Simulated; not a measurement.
HfO2:
```cif
data_Hf4O8
_chemical_formula_sum 'Hf4 O8'
_space_group_name_H-M_alt 'Pnma'
_space_group_IT_number 62
_space_group_name_Hall '-P 2ac 2n'
_cell_length_a 5.52702
_cell_length_b 3.29377
_cell_length_c 6.45304
_cell_angle_alpha 90.000
_cell_angle_beta 90.000
_cell_angle_gamma 90.000
loop_
_atom_site_label
_atom_site_type_symbol
_atom_site_symmetry_multiplicity
_atom_site_Wyckoff_symbol
_atom_site_fract_x
_atom_site_fract_y
_atom_site_fract_z
_atom_site_occupancy
Hf1 Hf 4 c 0.25318 0.25000 0.38870 1
O1 O 4 c 0.02361 0.25000 0.66056 1
O2 O 4 c 0.14035 0.25000 0.07456 1
```

Relaxed at zero pressure with PBEsol (plane waves, PAW).

### Question
The volume is lowered by 9 % and shape and atoms relax at that volume. What pressure results, and how do the axes share the change?

### Answer
30.9 GPa; a -2.8 %, b -3.8 %, c -2.6 %; the energy rises by 77 meV/atom.

### Question
The gap sampled on the k-mesh is 3.29 eV before. And after?

### Answer
3.20 eV.

### Question
Give the new structure.

### Answer

Space group Pnma (No. 62); a = 5.3701 Å, b = 3.1687 Å, c = 6.2826 Å, α = β = γ = 90.00°

```csv
atom,site,symmetry,x,y,z
Hf,4c,.m.,0.2556,0.2500,0.3818
O,4c,.m.,0.0281,0.2500,0.6656
O,4c,.m.,0.1424,0.2500,0.0707
```

The phase is kept; no other phase was compared at this pressure.

The first step of the workflow began from a Materials Project structure, measured or hypothetical; the Crystallography Open Database copy checked does not list it. It is not the phase usual at ambient conditions (monoclinic, space group No. 14). The PBEsol relaxation kept the symmetry of its start; its stability against distortions is not shown here. No spin polarisation was allowed. Spin–orbit coupling is left out wherever it is not named.

Potentials: the later of the program's two PAW sets.
